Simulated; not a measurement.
SnSe in a hypothetical Pnma structure, relaxed from an MnP-type start (not the layered GeS-type phase that SnSe adopts in nature):
```yaml
crystal:
  lattice:
    - [8.68218, 0.00000, 0.00000]
    - [0.00000, 4.07692, 0.00000]
    - [0.00000, 0.00000, 6.40635]
  atoms:
    - { symbol: Sn, position: [0.49261, 0.25000, 0.73241] }
    - { symbol: Sn, position: [0.99261, 0.25000, 0.76759] }
    - { symbol: Sn, position: [0.50739, 0.75000, 0.26759] }
    - { symbol: Sn, position: [0.00739, 0.75000, 0.23241] }
    - { symbol: Se, position: [0.67869, 0.25000, 0.09164] }
    - { symbol: Se, position: [0.17869, 0.25000, 0.40836] }
    - { symbol: Se, position: [0.32131, 0.75000, 0.90836] }
    - { symbol: Se, position: [0.82131, 0.75000, 0.59164] }
```

Relaxed with r²SCAN. Special points in fractions of this cell's reciprocal vectors: Γ (0.000, 0.000, 0.000); X (0.500, 0.000, 0.000); S (0.500, 0.500, 0.000); Y (0.000, 0.500, 0.000); Z (0.000, 0.000, 0.500); U (0.500, 0.000, 0.500); R (0.500, 0.500, 0.500); T (0.000, 0.500, 0.500).

**Question.** List the band energies nearest the valence-band maximum at these points for DFT-r²SCAN with PAW potentials.

**Answer.** In eV from the valence-band maximum; about four levels below and three above (degenerate sets whole), none deeper than 8.9 eV; points with the same levels are listed once.

```tsv
k	below	above
Γ	-1.55 -1.17 -0.48 -0.05	1.78 2.21 2.67
X	-1.02 -1.02 -0.14 -0.14	1.40 1.40 2.97 2.97
S	-1.86 -1.86 -1.86 -1.86	1.39 1.39 1.39 1.39
Y	-2.32 -2.32 -1.35 -1.35	2.49 2.49 2.62 2.62
Z	-1.38 -1.38 -0.73 -0.73	1.44 1.44 2.16 2.16
U	-1.00 -1.00 -0.86 -0.86	1.49 1.49 2.62 2.62
R	-1.35 -1.35 -1.35 -1.35	2.52 2.52 2.52 2.52
T	-1.67 -1.67 -0.81 -0.81	0.95 0.95 2.45 2.45
```

Space group Pnma. The cell was relaxed with r²SCAN under the symmetry of its start. The volume moved by 45 % from the start of the relaxation. Spin–orbit coupling is left out wherever it is not named.

Potentials: the later of the program's two PAW sets.
